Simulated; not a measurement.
C in space group Ia-3 (No. 206; C on 16c) at seven volumes, r²SCAN (plane waves, PAW), atoms relaxed at each in a fixed cubic cell. One row is withheld.

```json
[
 {"V (Å³/atom)": "5.077", "P (GPa)": "?"},
 {"V (Å³/atom)": "5.244", "P (GPa)": "27.95"},
 {"V (Å³/atom)": "5.412", "P (GPa)": "12.93"},
 {"V (Å³/atom)": "5.579", "P (GPa)": "-0.02"},
 {"V (Å³/atom)": "5.746", "P (GPa)": "-11.17"},
 {"V (Å³/atom)": "5.914", "P (GPa)": "-20.76"},
 {"V (Å³/atom)": "6.081", "P (GPa)": "-28.99"}
]
```

Problem. Fit the shown pressures and predict the withheld one.

Solution. P = (3/2)B₀(x^(7/2) − x^(5/2))[1 + (3/4)(B′ − 4)(x − 1)] with x = (V₀/V)^(2/3). Least squares on the six rows gives V₀ = 5.579 Å³/atom, B₀ = 400 GPa, B′ = 3.99. At V = 5.077, x = 1.0649 and P = 45.53 GPa. The run itself gave 45.31 GPa.

This is the BC8 structure of carbon; the starting cell was typed in or built by geometry. It is not the phase usual at ambient conditions (space group No. 194, 227). The cell was relaxed with r²SCAN under the symmetry of its start; whether a distortion lowers the energy is not shown.

Potentials: the later of the program's two PAW sets.
